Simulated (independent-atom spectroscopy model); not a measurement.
Simulated: refractive index n = 1 − δ + i β from Henke atomic scattering factors, independent atoms; the tables cover 30 eV to 30 keV.

The intended calculation: Nd₃Co, density 7.228 g/cm³, photon energy 2984.3 eV.

Task: The run returned δ = 1.322e-01 and β = 2.505e-02. What was wrong with the input?

Result: The density was typed in kg/m³, 1000 times too large, and δ and β scale with it. The sound input gives δ = 1.322e-04 and β = 2.505e-05. The typed input was:

```yaml
formula: Nd3Co
density: 7228   # g/cm3
photon_energy: 2984.3   # eV
```
